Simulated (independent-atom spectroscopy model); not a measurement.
Simulated ion backscattering from a thin film (Rutherford cross sections with L'Ecuyer screening, mean atomic weights, no energy loss or resonances); ideal resolution, and atoms about as light as the ion give no peak. Conditions: 2 MeV ⁴He ions, scattering angle 170°.

Q: Which composition gives this spectrum?

```
energy (keV)  relative intensity
         427                0.93
        1714               100.0
        1791                44.3
```

In this model the signal per atom, relative to the largest, is 0.00526 for the peak at 427, 0.564 for the peak at 1714, 1.00 for the peak at 1791.

A. NdB₂Rh₃
B. NdBRh₃
C. Nd₂B₂Rh₃
D. NdB₄Rh₄

A: D. Assignments: 427 B, 1714 Rh, 1791 Nd. Intensity over signal per atom gives B 0.93/0.00526 ≈ 180, Rh 100.0/0.564 ≈ 180, Nd 44.3/1.00 ≈ 44, in the ratio 4 : 4 : 1.
